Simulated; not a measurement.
Bi-209 NMR of the central transition in Bi₈SeS₁₁

Cell: a structure deposited in the COD, relaxed with PBE at fixed cell and then changed (atom 12 (S) replaced by Se, ions relaxed).

Space group Pm (No. 6); a = 11.1930, b = 3.9940, c = 11.3450 Å.

| site | Wyckoff | site symmetry | x | y | z |
| --- | --- | --- | --- | --- | --- |
| Bi1 | 1b | m | 0.3239 | 0.5000 | 0.4856 |
| Bi2 | 1a | m | 0.8262 | 0.0000 | 0.0151 |
| Bi3 | 1b | m | 0.1762 | 0.5000 | 0.9887 |
| Bi4 | 1a | m | 0.6706 | 0.0000 | 0.5060 |
| Bi5 | 1a | m | 0.0314 | 0.0000 | 0.3380 |
| Bi6 | 1b | m | 0.5320 | 0.5000 | 0.1615 |
| Bi7 | 1a | m | 0.4688 | 0.0000 | 0.8388 |
| Bi8 | 1b | m | 0.9720 | 0.5000 | 0.6616 |
| S9 | 1b | m | 0.1916 | 0.5000 | 0.2829 |
| S10 | 1a | m | 0.6922 | 0.0000 | 0.2170 |
| S11 | 1b | m | 0.3088 | 0.5000 | 0.7855 |
| Se | 1a | m | 0.8014 | 0.0000 | 0.7232 |
| S13 | 1a | m | 0.1315 | 0.0000 | 0.5482 |
| S14 | 1b | m | 0.6304 | 0.5000 | 0.9511 |
| S15 | 1a | m | 0.3724 | 0.0000 | 0.0499 |
| S16 | 1b | m | 0.8719 | 0.5000 | 0.4514 |
| S17 | 1a | m | 0.4417 | 0.0000 | 0.3748 |
| S18 | 1b | m | 0.9451 | 0.5000 | 0.1233 |
| S19 | 1a | m | 0.0579 | 0.0000 | 0.8800 |
| S20 | 1b | m | 0.5539 | 0.5000 | 0.6175 |

One atom of each set is listed; the run and its k-mesh use a cell of 20 atoms with edges of 11.35, 3.99, 11.19 Å.

All values are calculated (DFT, PBE, plane waves and PAW, scalar-relativistic, 420 eV cutoff, Γ-centred 3×7×3 k-points, Fermi–Dirac smearing 0.02 eV), not measured.

Bi-209 has I = 9/2 and Q = -516.0 mb (Pyykkö 2018); at 7.05 T its Larmor frequency is ν₀ = 49.1 MHz (from the bare nuclear moment; shielding lowers the observed one by a per cent or two). Only the quadrupole interaction is simulated: positions count from each site's isotropic chemical shift, and shift anisotropy, dipolar and J coupling are left out.

(1) Give C_Q, η, the quadrupolar product P_Q = |C_Q|(1 + η²/3)^½, the second-order isotropic shift and the breadth of the pattern (static powder) for each Bi site.

Answers

(1) 

| site | first shell | C_Q (MHz) | η | P_Q (MHz) | δ_QIS (ppm) | breadth (kHz) |
| --- | --- | --- | --- | --- | --- | --- |
| Bi1 | 7 S at 2.70–3.41 Å | 90.6 | 0.70 | 97.7 | -5500 | 1977 |
| Bi2 | 6 S at 2.70–3.05 Å, 1 Se at 3.32 Å | -102 | 0.94 | 117 | -7839 | 2884 |
| Bi3 | 7 S at 2.69–3.34 Å | -102 | 0.68 | 109 | -6871 | 2461 |
| Bi4 | 6 S at 2.70–3.29 Å, 1 Se at 2.87 Å | 102 | 0.51 | 106 | -6516 | 2237 |
| Bi5 | 7 S at 2.63–3.29 Å | 223 | 0.09 | 223 | -28693 | 7887 |
| Bi6 | 7 S at 2.63–3.30 Å | 254 | 0.03 | 254 | -37062 | 9728 |
| Bi7 | 7 S at 2.63–3.35 Å | 246 | 0.11 | 246 | -34892 | 9724 |
| Bi8 | 5 S at 2.64–3.32 Å, 2 Se at 2.85 Å | 171 | 0.18 | 172 | -17125 | 5014 |

δ_QIS = −(ν_Q²/30ν₀²)[I(I+1) − 3/4](1 + η²/3) × 10⁶ ppm with ν_Q = 3|C_Q|/[2I(2I−1)]; it falls as 1/B₀² in ppm, and the breadth as 1/B₀ in kHz.

With ν_Q/ν₀ up to 0.22, terms beyond second order are no longer negligible.

Spin–orbit coupling is left out, which by the program's warning shifts gradients at and beside heavy atoms such as Bi by some per cent, and by up to a factor of two. Newer work puts Q(²⁰⁹Bi) near −420 mb, which would lower these couplings by about a fifth.

Time and hardware: the run behind this (20 atoms in its input) took 8.7 min on 2 threads of Intel Xeon at 2.5 GHz (Skylake/Cascade Lake). Launch command: `dft run input.yaml --threads 2 --pin off --max-ram 5120MiB --backend cpu --events-out ev --progress --plain --runs-dir out`. The host was shared with other jobs. The program was a development build.
